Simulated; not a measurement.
## Calculated quadrupolar parameters for Al₂GaP₃O₁₂

The cell is a computed structure from the Materials Project (it need not be an observed phase), taken as it stands.

Space group C2 (No. 5); a = 8.7020, b = 4.9969, c = 11.1317 Å, β = 90.15°.

| site | Wyckoff | site symmetry | x | y | z |
| --- | --- | --- | --- | --- | --- |
| Al | 4c | 1 | 0.7679 | 0.2321 | 0.1651 |
| Ga | 2b | 2 | 0.5000 | 0.0334 | 0.5000 |
| P4 | 2a | 2 | 0.5000 | 0.0339 | 0.0000 |
| P5 | 4c | 1 | 0.2676 | 0.7328 | 0.6692 |
| O7 | 4c | 1 | 0.6527 | 0.2439 | 0.5634 |
| O8 | 4c | 1 | 0.7921 | 0.9131 | 0.2284 |
| O9 | 4c | 1 | 0.5622 | 0.8562 | 0.8980 |
| O13 | 4c | 1 | 0.6291 | 0.2132 | 0.0501 |
| O14 | 4c | 1 | 0.7890 | 0.9458 | 0.7175 |
| O15 | 4c | 1 | 0.5738 | 0.8292 | 0.3751 |

One atom of each set is listed; the run and its k-mesh use a cell of 18 atoms with edges of 5.02, 5.02, 11.13 Å.

Computed with an electronic-structure code: DFT, r2SCAN, plane waves and PAW, scalar-relativistic, 500 eV cutoff, Γ-centred 5×5×2 k-points, Fermi–Dirac smearing 0.02 eV.

C_Q = eQV_zz/h, which is 24.18 MHz for Q = 1 b and V_zz = 10²¹ V/m²; η = (V_xx − V_yy)/V_zz.

Al-27: I = 5/2, Q = 146.6 mb; ⁷¹Ga: I = 3/2, Q = 107.0 mb; ¹⁷O: I = 5/2, Q = -25.58 mb. Nuclear quadrupole moments: year-2017 set (Pyykkö).

```json
{"site": "Al", "atoms": "2", "first shell": "4 O at 1.75–1.76 Å", "V_xx, V_yy, V_zz (10²¹ V/m²)": "-0.32, -0.81, 1.13", "η": "0.43", "C_Q (MHz)": "4.01"}
{"site": "Ga", "atoms": "1", "first shell": "4 O at 1.83–1.84 Å", "V_xx, V_yy, V_zz (10²¹ V/m²)": "-1.07, -1.56, 2.63", "η": "0.19", "C_Q (MHz)": "6.81"}
{"site": "P4", "atoms": "1", "first shell": "4 O at 1.54 Å", "V_xx, V_yy, V_zz (10²¹ V/m²)": "-0.092, -0.61, 0.70", "η": "0.74", "C_Q (MHz)": "–"}
{"site": "P5", "atoms": "2", "first shell": "4 O at 1.54 Å", "V_xx, V_yy, V_zz (10²¹ V/m²)": "-0.11, -0.35, 0.46", "η": "0.52", "C_Q (MHz)": "–"}
{"site": "O7", "atoms": "2", "first shell": "1 P at 1.54 Å, 1 Ga at 1.83 Å, angle 138°", "V_xx, V_yy, V_zz (10²¹ V/m²)": "-3.88, -8.21, 12.09", "η": "0.36", "C_Q (MHz)": "-7.48"}
{"site": "O8", "atoms": "2", "first shell": "1 P at 1.54 Å, 1 Al at 1.76 Å, angle 142°", "V_xx, V_yy, V_zz (10²¹ V/m²)": "-4.43, -6.54, 10.97", "η": "0.19", "C_Q (MHz)": "-6.79"}
{"site": "O9", "atoms": "2", "first shell": "1 P at 1.54 Å, 1 Al at 1.75 Å, angle 143°", "V_xx, V_yy, V_zz (10²¹ V/m²)": "-4.59, -6.34, 10.93", "η": "0.16", "C_Q (MHz)": "-6.76"}
{"site": "O13", "atoms": "2", "first shell": "1 P at 1.54 Å, 1 Al at 1.76 Å, angle 142°", "V_xx, V_yy, V_zz (10²¹ V/m²)": "-4.75, -6.17, 10.92", "η": "0.13", "C_Q (MHz)": "-6.76"}
{"site": "O14", "atoms": "2", "first shell": "1 P at 1.54 Å, 1 Al at 1.76 Å, angle 142°", "V_xx, V_yy, V_zz (10²¹ V/m²)": "-4.90, -6.01, 10.91", "η": "0.10", "C_Q (MHz)": "-6.75"}
{"site": "O15", "atoms": "2", "first shell": "1 P at 1.54 Å, 1 Ga at 1.84 Å, angle 137°", "V_xx, V_yy, V_zz (10²¹ V/m²)": "-4.08, -7.86, 11.94", "η": "0.32", "C_Q (MHz)": "-7.39"}
```

At O8, O9, O13 and O14 V_zz points along the shorter of its two bonds, to P (within 9°) in each case. 

P has no stable isotope with a ground-state quadrupole moment in the table, so no C_Q is given.

At this cell the principal stresses reach 5 GPa in size with r2SCAN, which can matter for small gradients. The largest force is 0.5 eV/Å, so the atoms aren't at the calculated equilibrium and relaxing them would move these values. With these PAW files V_zz is typically within 2 to 3 % of all-electron values, but misses above 10 % occur on Al.

The run behind this (18 atoms in its input) took 50 s on one thread of Intel Xeon Platinum 8559C (Emerald Rapids). The command was `dft run input.yaml --threads 1 --pin off --max-ram 2560MiB --backend cpu --events-out ev --progress --plain --runs-dir out`. The host was shared, so the time is rough. The program was a development build.
